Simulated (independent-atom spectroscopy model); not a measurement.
**LiCdPO₄: calculated X-ray and electron spectroscopy data**

Density 4.197 g/cm³ (from a DFT-relaxed cell); formula mass 214 g/mol; mass fractions Li 3.2 %, Cd 52.4 %, P 14.5 %, O 29.9 %.

**Microprobe k-ratios.** Simulated microprobe data: single-scattering Monte Carlo (8000 tracks, Dirac elastic cross sections, Joy-Luo stopping), k-ratios against notional pure-element standards, absorption on the way out, no fluorescence or Coster-Kronig feeding. H to Be give no line. Absorption of lines under 1 keV comes from tables that are poor there, so their k-ratios are uncertain by tens of per cent; lines near an edge of the matrix are ill-defined too.

Beam 20 keV at normal incidence, take-off angle 52.5°.

```tsv
line	mass share (%)	k-ratio	k / mass fraction	escaping fraction	mean depth (nm)
Cd Lα	52.4	0.458	0.87	0.86	650
P Kα	14.5	0.119	0.82	0.71	680
O Kα	29.9	0.0710	0.24	0.12	740
```

**Electron backscattering and penetration.** Simulated by single-scattering Monte Carlo in a thick homogeneous target (6000 tracks per energy, so values carry statistical noise): Dirac partial-wave elastic cross sections of free atoms and continuous slowing down by the Joy-Luo formula, without straggling or secondary electrons. Tracks are followed down to 3 % of the beam energy or 100 eV, whichever is larger.

Beam tilt 45° from the normal.

```
beam (keV)  backscatter coefficient  mean exit energy / beam energy  depth holding 99 % of tracks (nm)  median deposition depth (nm)  radius holding 90 % of exits (nm)
         3                     0.34                            0.68                                 95                            26                                 56
         5                     0.35                            0.69                                210                            59                                130
        20                     0.38                            0.72                               2000                           590                               1300
```

Of two timed runs behind this (inputs of 28 atoms), the shorter took 0.71 s of wall time and the longer 0.82 s, on one thread of Intel Xeon at 2.6 GHz. The hosts were shared with other jobs.
